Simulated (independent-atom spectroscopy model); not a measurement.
Simulated ion backscattering from a thin film (Rutherford cross sections with L'Ecuyer screening, mean atomic weights, no energy loss or resonances); ideal resolution, and atoms about as light as the ion give no peak. Conditions: 1 MeV ⁴He ions, scattering angle 150°.

Question: Which composition gives this spectrum?

```
energy (keV)  relative intensity
         274                0.37
         655                 5.9
         909               100.0
```

In this model the signal per atom, relative to the largest, is 0.00734 for the peak at 274, 0.0706 for the peak at 655, 1.00 for the peak at 909.

A. Gd₆C₃Cl₅
B. Gd₃CCl₃
C. Gd₂CCl
D. Gd₅C₆Cl₃

Answer: A. Assignments: 274 C, 655 Cl, 909 Gd. Intensity over signal per atom gives C 0.37/0.00734 ≈ 50, Cl 5.9/0.0706 ≈ 83, Gd 100.0/1.00 ≈ 100, in the ratio 3 : 5 : 6.
